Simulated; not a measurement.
Method: PBEsol, scalar-relativistic; collinear spin; PAW, 420 eV, Γ-centred 10×10×10 mesh, 0.05 eV Gaussian smearing. The datasets are the program's generated set soft_2.

A crystal of composition XMn, relaxed at this level of theory, gives this pattern between 10° and 80°.

Cu Kα1 powder pattern (kinematic, no thermal factors).
```
2θ (°)  relative intensity
 25.41                  42
 36.25                 100
 44.79                  14
 52.20                  18
 58.92                  19
 65.20                  37
 76.94                  12
```

Question: Which lattice and cell does the pattern come from?

Answer: Cubic, space group Pm-3m (No. 221), a = 3.502 Å, b = 3.502 Å, c = 3.502 Å, α = 90.00°, β = 90.00°, γ = 90.00°. The line positions fix the lattice at most, not the space group, and lines under 1 % of the strongest aren't listed; this is the group of the computed cell.

The calculation on XMn, where X is one element, gave:

- Band gap: zero (metallic)
- Density of states at the Fermi level: 1.7 states/(eV·atom)
- Magnetic state: ferromagnetic (the only order tried)
- Site spin moments: X -0.21; Mn 2.75 μB
- Spin moment of the cell: 2.33 μB
- f electrons (orthogonalised atomic orbitals): X 0.60
- Formation energy from the elements (0 K, uncorrected): 0.38 eV/atom (unstable against the elements)

Sites: X on 1a, Mn on 1b.

Question: Which element is X?
A. Ra
B. Pa
C. Ac
D. Th

Answer: D. X is Th, so the compound is ThMn.

This is a trial structure made by placing the elements on a prototype's sites, so it needn't be the stable form.

The equation of state at this level isn't smooth, a sign that the magnetic state shifts with volume and isn't converged in the mesh. These numbers lack spin–orbit coupling. The run wasn't fully tested for a lower electronic state. Site moments are of spin, integrated over atomic spheres. No antiparallel order was tried.

Time and hardware: 5 of the runs behind this (inputs of 2 atoms) needed 11 to 15 s of wall time each (median 14 s), on 4 threads (processor not recorded). The program was a development build.
